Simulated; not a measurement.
Al (hcp (Mg type), P6_3/mmc) at seven volumes, plane-wave PAW LDA, shape and atoms relaxed at each. One row is withheld.

| V (Å³/atom) | P (GPa) |
|---|---|
| 14.497 | 9.37 |
| 14.975 | ? |
| 15.453 | 2.62 |
| 15.931 | -0.01 |
| 16.409 | -2.24 |
| 16.887 | -4.12 |
| 17.365 | -5.71 |

**Question.** Fit the shown pressures and predict the withheld one.

**Answer.** P = (3/2)B₀(x^(7/2) − x^(5/2))[1 + (3/4)(B′ − 4)(x − 1)] with x = (V₀/V)^(2/3). Least squares on the six rows gives V₀ = 15.929 Å³/atom, B₀ = 80.4 GPa, B′ = 4.51. At V = 14.975, x = 1.0420 and P = 5.71 GPa. The run itself gave 5.72 GPa.

The first step of the workflow began from a Materials Project structure, measured or hypothetical; the Crystallography Open Database copy checked does not list it. It is not the phase usual at ambient conditions (space group No. 225). The LDA relaxation kept the symmetry of its start; of distortions, only those at the zone centre were tested.

Potentials: the earlier of the program's two PAW sets. The files were generated under PBE; for other functionals the program regenerates the frozen cores, and for LDA and PBEsol the local potential too.
